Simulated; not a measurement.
# Cs2O: computed property card

Cs2O:
```
Cs2O
1.0
    2.05500     1.18646     6.92681
   -2.05500     1.18646     6.92681
    0.00000    -2.37291     6.92681
Cs O
2 1
Direct
  0.26076   0.26076   0.26076
  0.73924   0.73924   0.73924
  0.00000   0.00000   0.00000
```

Space group R-3m (No. 166); conventional cell a = b = 4.110 Å, c = 20.780 Å, α = β = 90.00°, γ = 120.00°.

Method: PBEsol in a plane-wave PAW code. Structure relaxed to zero pressure with the same functional. Other levels are named where they apply.

**Cell and energy**

| Item | Result |
|---|---|
| Volume per atom | 33.78 Å³ |
| Density | 4.62 g/cm³ |
| Formation energy from the elements (no fitted shifts) | -1.04 eV/atom |

**Electronic structure**

| Quantity | Result |
|---|---|
| Band gap | 0.93 eV (indirect) |
| Valence-band maximum | at L |
| Conduction-band minimum | at Γ |
| Smallest direct gap on the standard path | 1.52 eV |
| Electron effective mass | 0.34, 0.34, 0.41 mₑ (principal values) |
| Electron effective mass with spin–orbit coupling | 0.34, 0.34, 0.41 mₑ (principal values) |
| HSE06 gap on the PBEsol cell | 1.93 eV |
| Gap with spin–orbit coupling | 0.92 eV |

**Mechanics**

| Item | Value |
|---|---|
| Elastic constants (relaxed ions, GPa) | C11 = 22.6, C12 = 7.3, C13 = 1.9, C14 = -0.3, C33 = 4.5, C44 = 0.9 |
| Mechanical stability | stable (all eigenvalues of C positive) |
| Hill bulk and shear moduli | 6.0 and 3.1 GPa |
| Young's modulus | 7.9 GPa |
| Poisson's ratio | 0.28 |
| Debye temperature from the elastic constants | 84.1 K |

**Dielectric response**

| Item | Result |
|---|---|
| Electronic dielectric constant ε∞ (DFPT) | 4.78 (xx = yy), 4.25 (zz) |
| Born charges (a third of the trace) | Cs +1.25, O -2.49 e |

**Charges**

| Property | Result |
|---|---|
| Bader charges | Cs +0.67, O -1.35 e |

Its axis ratio c/a = 5.06 departs by over 6 % from that of the usual cell of this phase: another minimum, or an error of the functional. Symmetry was held in the PBEsol relaxation; its stability against distortions is not shown here. The references are the lowest solids computed at this level, not always the standard phases (solids in place of the gases). Spin–orbit coupling is left out wherever it is not named.

Potentials: the later of the program's two PAW sets.
